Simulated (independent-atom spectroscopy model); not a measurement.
**X-ray reflectivity of NbN / Ti / NiO / InP**

Simulated: specular X-ray reflectivity by Parratt recursion with Névot-Croce roughness and Henke factors; no beam divergence or background; θ is the grazing angle of incidence, not 2θ. Photon energy 6930.3 eV; layers from the top.

```
layer  density (g/cm³)  thickness (nm)  roughness of its top (nm)
  NbN             8.43            8.27                       0.91
   Ti             3.94            18.9                       0.42
  NiO             5.71            26.1                       0.24
  InP             4.81       substrate                       0.64
```

(θ (°), log₁₀ R): (0.070, -0.01), (0.090, -0.01), (0.110, -0.02), (0.130, -0.02), (0.150, -0.02), (0.170, -0.03), (0.190, -0.03), (0.210, -0.03), (0.230, -0.04), (0.250, -0.04), (0.270, -0.05), (0.290, -0.06), (0.310, -0.07), (0.330, -0.09), (0.350, -0.16), (0.370, -0.14), (0.390, -0.14), (0.410, -0.25), (0.430, -0.31), (0.450, -0.40), (0.470, -0.46), (0.490, -0.44), (0.510, -0.50), (0.530, -0.64), (0.550, -0.76), (0.570, -0.87), (0.590, -1.08), (0.610, -1.33), (0.630, -1.38), (0.650, -1.41), (0.670, -1.57), (0.690, -1.85), (0.710, -2.09), (0.730, -2.35), (0.750, -3.02), (0.770, -3.74), (0.790, -2.66), (0.810, -2.45), (0.830, -2.53), (0.850, -2.62)

The reflectivity stays below one half from 0.43° on. Away from its ends the grid shows 2 minima deeper than 0.02 in log₁₀ R, and log₁₀ R is -2.6 at 0.85°.
